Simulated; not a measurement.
Si:
```cif
data_Si4
_chemical_formula_sum 'Si4'
_space_group_name_H-M_alt 'P63/mmc'
_space_group_IT_number 194
_space_group_name_Hall '-P 6c 2c'
_cell_length_a 3.81653
_cell_length_b 3.81653
_cell_length_c 6.31205
_cell_angle_alpha 90.000
_cell_angle_beta 90.000
_cell_angle_gamma 120.000
loop_
_atom_site_label
_atom_site_type_symbol
_atom_site_symmetry_multiplicity
_atom_site_Wyckoff_symbol
_atom_site_fract_x
_atom_site_fract_y
_atom_site_fract_z
_atom_site_occupancy
Si1 Si 4 f 0.33333 0.66667 0.06306 1
```

Relaxed with PBE+D3(BJ).

### Question
Which orbitals make up the states near the band edges in DFT-PBE+D3(BJ) with PAW potentials?

### Answer
Top 1 eV of the valence band: Si 3p 97 %. Bottom 1 eV of the conduction band: Si 3p 54 %, Si 3s 32 %, outside the projected shells 15 %. Projections are on Löwdin-orthogonalised atomic valence shells; empty p or d shells of many metals are not among them.

### Question
Tabulate the density of states.

### Answer
States/eV per cell of 4 atoms, in 0.25 eV bins, energy from the valence-band maximum.

```csv
E (eV),total,Si 3p,Si 3s
-7.85,0.27,0.11,0.16
-7.60,1.45,0.67,0.76
-7.35,1.65,0.84,0.80
-7.10,1.41,0.77,0.63
-6.85,1.36,0.77,0.58
-6.60,1.08,0.61,0.47
-6.35,1.12,0.63,0.48
-6.10,1.15,0.65,0.49
-5.85,0.97,0.56,0.41
-5.60,0.78,0.45,0.32
-5.35,0.70,0.41,0.27
-5.10,0.81,0.56,0.24
-4.85,1.27,1.04,0.22
-4.60,1.77,1.56,0.19
-4.35,1.45,1.23,0.20
-4.10,1.66,1.45,0.19
-3.85,2.02,1.81,0.19
-3.60,2.05,1.84,0.19
-3.35,2.24,2.05,0.18
-3.10,2.42,2.24,0.15
-2.85,2.67,2.50,0.14
-2.60,3.09,2.91,0.15
-2.35,2.72,2.56,0.12
-2.10,3.78,3.62,0.11
-1.85,2.44,2.35,0.06
-1.60,2.01,1.93,0.04
-1.35,1.37,1.32,0.03
-1.10,0.93,0.90,0.02
-0.85,0.67,0.65,0.01
-0.60,0.42,0.40,0.00
-0.35,0.21,0.20,0.00
-0.10,0.06,0.06,0.00
0.15,0.00,0.00,0.00
0.40,0.02,0.01,0.01
0.65,0.38,0.19,0.13
0.90,1.01,0.52,0.35
1.15,1.47,0.81,0.44
1.40,2.08,1.18,0.59
1.65,2.77,1.62,0.71
1.90,2.11,1.22,0.53
2.15,2.38,1.40,0.52
2.40,3.09,1.95,0.54
2.65,2.85,1.90,0.42
2.90,3.00,1.96,0.43
3.15,3.05,1.96,0.43
3.40,3.12,2.04,0.37
3.65,2.84,1.80,0.35
3.90,2.23,1.35,0.31
4.15,2.33,1.42,0.27
4.40,2.95,1.73,0.37
4.65,2.69,1.49,0.31
4.90,1.88,0.97,0.19
```

Space group P6_3/mmc. The first step of the workflow began from a Materials Project structure, measured or hypothetical; the Crystallography Open Database copy checked does not list it. It is not the phase usual at ambient conditions (space group No. 227). The cell was relaxed with PBE+D3(BJ) under the symmetry of its start; its stability against distortions is not shown here.

Potentials: the later of the program's two PAW sets.
